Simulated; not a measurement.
**Question.** MgCl₂ (CdI2 type, P-3m1) is relaxed with the unnamed program at the PBE level (PAW). What lattice parameters of the conventional cell result?

**Answer.** a = 3.675 Å, c = 6.800 Å.

**Question.** Give the free coordinates with the occupied sites.

**Answer.** In one choice of origin and axes:

```csv
atom,site,symmetry,x,y,z
Mg,1a,-3m.,0.0000,0.0000,0.0000
Cl,2d,3m.,0.3333,0.6667,0.2019
```

**Question.** Is it a metal or does it have a gap at this level?

**Answer.** A gap of 5.66 eV, indirect.

The workflow started from a Materials Project entry (that database holds measured and hypothetical structures alike); the Crystallography Open Database files this formula in space group No. 164, but the cells were not matched. Its standing as an ambient phase is unchecked. Symmetry was held in the PBE relaxation; its stability against distortions is not shown here. The volume lies over 15 % above that of the usual cell of this phase: another minimum, or an error of the functional. A crystal of weakly bound layers computed without a dispersion correction: the cell and the soft elastic constants depend strongly on that.

Potentials: the later of the program's two PAW sets.
